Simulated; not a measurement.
An input:

Input:
```yaml
crystal:
  lattice:
    - [1.3856760778, -4.9100475425, 0.0]
    - [1.3856760778, 4.9100475425, 0.0]
    - [0.0, 0.0, 8.1457829529]
  atoms:
    - { symbol: Na, position: [0.6035694979, 0.3964305021, 0.8470662714] }
    - { symbol: Na, position: [0.3964305021, 0.6035694979, 0.3470662714] }
    - { symbol: Na, position: [0.1500945962, 0.8499054038, 0.1691502877] }
    - { symbol: Na, position: [0.8499054038, 0.1500945962, 0.6691502877] }
    - { symbol: Ni, position: [0.8782938941, 0.1217061059, 0.0018435237] }
    - { symbol: Ni, position: [0.1217061059, 0.8782938941, 0.5018435237] }
    - { symbol: O, position: [0.279782476, 0.720217524, 0.9075833803] }
    - { symbol: O, position: [0.720217524, 0.279782476, 0.4075833803] }
    - { symbol: O, position: [0.479074411, 0.520925589, 0.089066537] }
    - { symbol: O, position: [0.520925589, 0.479074411, 0.589066537] }
kpoints:
  mp_grid: { grid: [10, 10, 4] }
  band_path:
    path:
      - [[0.0, 0.0, 0.0], [-0.5, 0.5, 0.0], [-0.2699109533, 0.7300890467, 0.0]]  # Γ-Y-C_0
      - [[0.2699109533, 0.2699109533, 0.0], [0.0, 0.0, 0.0], [0.0, 0.0, 0.5], [0.2699109533, 0.2699109533, 0.5]]  # Σ_0-Γ-Z-A_0
      - [[-0.2699109533, 0.7300890467, 0.5], [-0.5, 0.5, 0.5], [-0.5, 0.5, 0.0]]  # E_0-T-Y
      - [[0.0, 0.0, 0.0], [0.0, 0.5, 0.0], [0.0, 0.5, 0.5], [0.0, 0.0, 0.5], [-0.5, 0.5, 0.5]]  # Γ-S-R-Z-T
      - [VBM, CBM]
    npoints: 10
basis: { xc_grid: 2 }
hamiltonian:
  xc: lda
  pseudopotentials: { kind: paw }
scf:
  n_extra_bands: 20
  convergence: { dr2_threshold: 0.0000000001 }
  occupations: { method: fixed }
checkpoint: { write: static.run }
output:
  forces: true
  stress: true
  eigenvalues: true
  cutoff_correction: 700 eV
  dos:
    e_range: [-15.0, 12.0]
    de: 0.05
    nscf_kmesh: { grid: [16, 16, 5] }
    projected: { site_lists: { cell: [Na, Ni, O] } }
```

How many symmetry operations and irreducible k-points will the run report?

4 operations, 93 of 400 k-points.

With a cutoff of 420 eV, how many plane waves at Γ?

2187.

It took roughly 10 core-minutes on shared server cores.

Space group Cmc2_1. The first step of the workflow began from a Materials Project structure, measured or hypothetical; the Crystallography Open Database files this formula in space group No. 36, but the cells were not matched. Its standing as an ambient phase is unchecked. The LDA relaxation kept the symmetry of its start; its stability against distortions is not shown here. No spin polarisation was allowed. No Hubbard U is applied.

Potentials: the later of the program's two PAW sets.

The program is a plane-wave DFT code.
